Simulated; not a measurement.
A surface is cut from this relaxed crystal of Mo2N:

```cif
data_structure
_symmetry_space_group_name_H-M 'I4_1/amd:1'
_symmetry_Int_Tables_number 141
_cell_length_a 4.2534
_cell_length_b 4.2534
_cell_length_c 8.0294
_cell_angle_alpha 90.000
_cell_angle_beta 90.000
_cell_angle_gamma 90.000
_cell_volume 145.27
loop_
_atom_site_label
_atom_site_type_symbol
_atom_site_symmetry_multiplicity
_atom_site_Wyckoff_symbol
_atom_site_fract_x
_atom_site_fract_y
_atom_site_fract_z
_atom_site_occupancy
Mo1 Mo 8 e 0.00000 0.00000 0.26068 1
N1 N 4 a 0.00000 0.00000 0.00000 1
```

Miller indices refer to the conventional cell of I4_1/amd (No. 141), a = 4.253 Å, b = 4.253 Å, c = 8.029 Å, α = 90.00°, β = 90.00°, γ = 90.00°.

The (001) slab of 5 planes, 8.2 Å thick with 15 Å of vacuum as cut; outer planes Mo2N (top) and Mo2N (bottom).

Theory: DFT PBE, scalar-relativistic, plane waves, PAW. Plane waves to 420 eV, a k mesh through Γ of 8×8×1 on the computed 15-atom cell and Gaussian smearing (0.10 eV); no spin polarisation. The cell repeats along c with a dipole correction in the vacuum.

Results for the relaxed slab:

- Surface energy (mean of both faces): 1.73 J/m²
- Work function: 3.82 eV

Relaxation lowers the energy by 0.510 J/m² a face; the largest move is 0.203 Å.

| plane (bottom to top) | atoms | spacing to next, bulk (Å) | relaxed (Å) | change (%) | rumpling (Å) |
| --- | --- | --- | --- | --- | --- |
| 1 | Mo2N | 2.007 | 1.969 | -1.9 | 0.347 |
| 2 | Mo2N | 2.007 | 2.037 | +1.5 | 0.244 |
| 3 | Mo2N | 2.007 | 2.037 | +1.5 | 0.387 |
| 4 | Mo2N | 2.007 | 1.969 | -1.9 | 0.244 |
| 5 | Mo2N |  |  |  | 0.347 |

Spin polarisation was left out, and a magnetic state may lie lower.

Wall-clock times, where recorded: PBE single point (2 runs, 6 to 15 atoms), 9.6 to 86 s each on 2 threads of Arm Neoverse V2; PBE cell relaxation (6 atoms), 4.3 min on one thread of Arm Neoverse V1; PBE relaxation (15 atoms), 6.1 min on 2 threads of Arm Neoverse V2. Launch command of the longest: `dft run input.yaml --threads 2 --pin off --max-ram 5120MiB --backend cpu --events-out ev --progress --plain --runs-dir out`. This isn't a like-for-like benchmark. The hosts were shared, so the times are rough. The program was a development build.
